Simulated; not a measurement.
Input file for the program:

Input:
```yaml
crystal:
  lattice:
    - [3.7344079876, 0.0, 0.0]
    - [0.0, 3.7344079876, 0.0]
    - [0.0, 0.0, 3.7344079876]
  atoms:
    - { symbol: Cu, position: [0.0, 0.5, 0.5] }
    - { symbol: Cu, position: [0.5, 0.0, 0.5] }
    - { symbol: Cu, position: [0.5, 0.5, 0.0] }
    - { symbol: Au, position: [0.0, 0.0, 0.0] }
kpoints:
  mp_grid: { grid: [8, 8, 8] }
  band_path:
    path:
      - [[0.0, 0.0, 0.0], [0.0, 0.5, 0.0], [0.5, 0.5, 0.0], [0.0, 0.0, 0.0], [0.5, 0.5, 0.5], [0.0, 0.5, 0.0]]  # Γ-X-M-Γ-R-X
      - [[0.5, 0.5, 0.5], [0.5, 0.5, 0.0]]  # R-M
    npoints: 12
hamiltonian:
  xc: r2scan
  pseudopotentials: { kind: paw }
magnetization: { noncollinear: true, spin_orbit: true }
scf:
  n_extra_bands: 12
  convergence: { dr2_threshold: 0.0000000001 }
  occupations: { method: gaussian, width: 0.05 }
output: { eigenvalues: true }
```

Output (shortened):

```
Pseudopotential: Cu, paw_fr, valence charge 19
Pseudopotential: Au, paw_fr, valence charge 19
Functional definition: r2SCAN
non-collinear run that drives no moment, with spin-orbit …
Crystal: 4 atoms, lattice volume = 52.079 Å³
Basis set: ecut = 500 eV, 1357 PW (Γ), exchange–correlation on 120×120×120 points (64 copies of the dense FFT grid, shifted against one another)
Bands: 88, of which v1, the nominal top of the filled ones, is band 76 counted from 1 (75 counted from 0)
Symmetry: 48 space group operations + 48 with time reversal
k-points: 35 of 512
Projection manifold: j_resolved (fully-relativistic pseudo-atomic orbitals)
SCF iter   1: F=—  HF=-33031.764814 eV  |F-HF|=—  |Δ(HF+E_count)|=         —  Δρ=1.66e-1  dr2=2.45e1  dr2_τ=2.33e-1  dr2_m=0.00e0 (ungated)  ethr=3.10e-3  |M|=0.00e0 ∫|m|=0.00e0 μB  |m|>n=0.0e0 m-floor=0.0e0 τ_xc=0.0e0  β_m=0.30  ⟨swp⟩=6.4  Hψ=6693  notcnv=0  defer=14
preconditioner: auto → Resta (q_TF=auto, 2.906 Å⁻¹)
spin=Noncollinear: Resta preconditioning applied to the charge; magnetization (m_x, m_y, m_z) channels mix plain (no charge-response kernel on spin).
SCF iter   2: F=—  HF=-33028.024015 eV  |F-HF|=—  |Δ(HF+E_count)|=    3.74e0  Δρ=7.68e-2  dr2=4.86e0  dr2_τ=6.66e-2  dr2_m=0.00e0 (ungated)  ethr=3.10e-3  |M|=0.00e0 ∫|m|=0.00e0 μB  |m|>n=0.0e0 m-floor=0.0e0 τ_xc=0.0e0  β_m=0.40  ⟨swp⟩=2.6  Hψ=2784  notcnv=0  defer=212
SCF iter   3: F=—  HF=-33027.344531 eV  |F-HF|=—  |Δ(HF+E_count)|=   6.79e-1  Δρ=2.31e-2  dr2=4.55e-1  dr2_τ=3.45e-3  dr2_m=0.00e0 (ungated)  ethr=3.10e-3  |M|=0.00e0 ∫|m|=0.00e0 μB  |m|>n=0.0e0 m-floor=0.0e0 τ_xc=0.0e0  β_m=0.42  ⟨swp⟩=2.1  Hψ=2612  notcnv=0  defer=208
SCF iter   4: F=—  HF=-33027.370137 eV  |F-HF|=—  |Δ(HF+E_count)|=   2.56e-2  Δρ=2.27e-2  dr2=1.93e-1  dr2_τ=8.70e-4  dr2_m=0.00e0 (ungated)  ethr=5.99e-4  |M|=0.00e0 ∫|m|=0.00e0 μB  |m|>n=0.0e0 m-floor=0.0e0 τ_xc=0.0e0  β_m=0.60  ⟨swp⟩=2.5  Hψ=2419  notcnv=0  defer=206
SCF iter   5: F=—  HF=-33027.387703 eV  |F-HF|=—  |Δ(HF+E_count)|=   1.76e-2  Δρ=1.24e-2  dr2=6.90e-2  dr2_τ=6.55e-4  dr2_m=0.00e0 (ungated)  ethr=2.54e-4  |M|=0.00e0 ∫|m|=0.00e0 μB  |m|>n=0.0e0 m-floor=0.0e0 τ_xc=0.0e0  β_m=0.67  ⟨swp⟩=2.7  Hψ=3100  notcnv=0  defer=206
SCF iter   6: F=—  HF=-33027.388007 eV  |F-HF|=—  |Δ(HF+E_count)|=   3.04e-4  Δρ=2.96e-3  dr2=2.78e-3  dr2_τ=2.29e-5  dr2_m=0.00e0 (ungated)  ethr=9.07e-5  |M|=0.00e0 ∫|m|=0.00e0 μB  |m|>n=0.0e0 m-floor=0.0e0 τ_xc=0.0e0  β_m=0.84  ⟨swp⟩=2.0  Hψ=2816  notcnv=0  defer=206
SCF iter   7: F=—  HF=-33027.390110 eV  |F-HF|=—  |Δ(HF+E_count)|=   2.10e-3  Δρ=1.29e-3  dr2=7.28e-4  dr2_τ=4.91e-6  dr2_m=0.00e0 (ungated)  ethr=3.66e-6  |M|=0.00e0 ∫|m|=0.00e0 μB  |m|>n=0.0e0 m-floor=0.0e0 τ_xc=0.0e0  β_m=0.85  ⟨swp⟩=2.0  Hψ=2807  notcnv=0  defer=206
SCF iter   8: F=—  HF=-33027.390069 eV  |F-HF|=—  |Δ(HF+E_count)|=   4.10e-5  Δρ=3.45e-4  dr2=5.21e-5  dr2_τ=1.55e-7  dr2_m=0.00e0 (ungated)  ethr=9.57e-7  |M|=0.00e0 ∫|m|=0.00e0 μB  |m|>n=0.0e0 m-floor=0.0e0 τ_xc=0.0e0  β_m=0.93  ⟨swp⟩=2.0  Hψ=2165  notcnv=0  defer=206
SCF iter  13: F=-33027.390102 eV  HF=-33027.390102 eV  |F-HF|=2.18e-11  |Δ(HF+E_count)|=   1.33e-9  Δρ=3.39e-7  dr2=4.27e-11  dr2_τ=4.31e-13  dr2_m=0.00e0 (ungated)  ethr=1.00e-12  |M|=0.00e0 ∫|m|=0.00e0 μB  |m|>n=0.0e0 m-floor=0.0e0 τ_xc=0.0e0  ⟨swp⟩=8.0  Hψ=6146  notcnv=0
SCF 1 converged in 13 iterations: F = -33027.390102 eV  dr2 = 4.27e-11
NSCF: frozen V_eff on 74 k-points
SCF converged after 13 iterations
Magnetization: |M| = 0.0000 μB,  M = (+0.0000, +0.0000, +0.0000) μB
Absolute magnetization: 0.0000 μB (∫|m|)
  site 0: m = (+0.0000, +0.0000, +0.0000) μB, |m| = 0.0000 μB  (R = 1.09 Å)
  site 1: m = (+0.0000, +0.0000, +0.0000) μB, |m| = 0.0000 μB  (R = 1.09 Å)
  site 2: m = (+0.0000, +0.0000, +0.0000) μB, |m| = 0.0000 μB  (R = 1.09 Å)
  site 3: m = (+0.0000, +0.0000, +0.0000) μB, |m| = 0.0000 μB  (R = 1.09 Å)
Free energy (F): -33027.390102 eV
Harris-Foulkes:  -33027.390102 eV  (|F-HF|=2.18e-11)
Internal energy: -33027.387504 eV  (E = F + TS)
E sigma→0 (E₀):  -33027.388803 eV
Entropy (-TS):   -0.002597 eV (-0.649 meV/atom)
Fermi energy:    18.223327 eV
--- Per-component energies (eV) ---
  E_band       = -1352.104520
  E_kinetic    = 1504.960756
  E_local      = -14015.917451  (includes V_loc(G=0)·N_el)
  E_nonlocal   = 1254.493810
  E_hartree    = 6196.700680
  E_xc         = -469.749469
  E_vxc        = -680.934795  (∫ρ·V_xc dr)
  E_paw        = -14732.581563  (= ΣΔE_a)
  E_vpaw       = -1855.827531  (= ΣTr[D̂ρ^β])
  E_aug_tail   = 0.001052  (compensation charges beyond the density's cutoff)
  E_vtau       = 47.717789  (kinetic-family band-sum trace: ∫τ·v_τ [+ j·A + Jᵃ·Aᵃ] dr)
  E_ewald      = -12764.197326
  E_core_change = -1.097994  (= ΣΔE_core)
  E_smearing   = -0.002597  (= −TS)
  E_closure    =  0.000000  (closes the sum)
  Σ components = -33027.390102   (vs F -33027.390102, Δ=0.00e0)
  [band-id]    e_kinetic+e_local+e_nonlocal+2·e_hartree+e_vxc+e_vpaw+e_augmentation_tail+e_vtau = -1352.105010   (vs E_band -1352.104520, Δ=-4.90e-4)
--- Band table (eV; the first three rows and the last of 35) ---
  k-point 0: bands = ["-98.1444", "-98.1444", "-98.1358", "-98.1358", "-98.1358", "-98.1358", "-89.9781", "-89.9781", "-55.7361", "-55.7361", "-55.7361", "-55.7361", "-55.7073", "-55.7073", "-53.1771", "-53.1771", "-53.1580", "-53.1580", "-53.1580", …
  k-point 1: bands = ["-98.1441", "-98.1441", "-98.1361", "-98.1361", "-98.1358", "-98.1358", "-89.9781", "-89.9781", "-55.7361", "-55.7361", "-55.7351", "-55.7351", "-55.7082", "-55.7082", "-53.1752", "-53.1752", "-53.1576", "-53.1576", "-53.1571", …
  k-point 2: bands = ["-98.1433", "-98.1433", "-98.1369", "-98.1369", "-98.1358", "-98.1358", "-89.9781", "-89.9781", "-55.7361", "-55.7361", "-55.7324", "-55.7324", "-55.7109", "-55.7109", "-53.1702", "-53.1702", "-53.1561", "-53.1561", "-53.1547", …
  k-point 34: bands = ["-98.1386", "-98.1386", "-98.1386", "-98.1386", "-98.1386", "-98.1386", "-89.9780", "-89.9780", "-55.7268", "-55.7268", "-55.7268", "-55.7268", "-55.7267", "-55.7267", "-53.1880", "-53.1880", "-53.1661", "-53.1661", "-53.1451", …
```

Cost: about 3 core-minutes (a rough figure) on shared cores.

Space group Pm-3m (Cu3Au type). The cell was relaxed with r²SCAN under the symmetry of its start; of distortions, only those at the zone centre were tested. No spin polarisation was allowed.

Potentials: the later of the program's two PAW sets.

The program is a plane-wave DFT code.
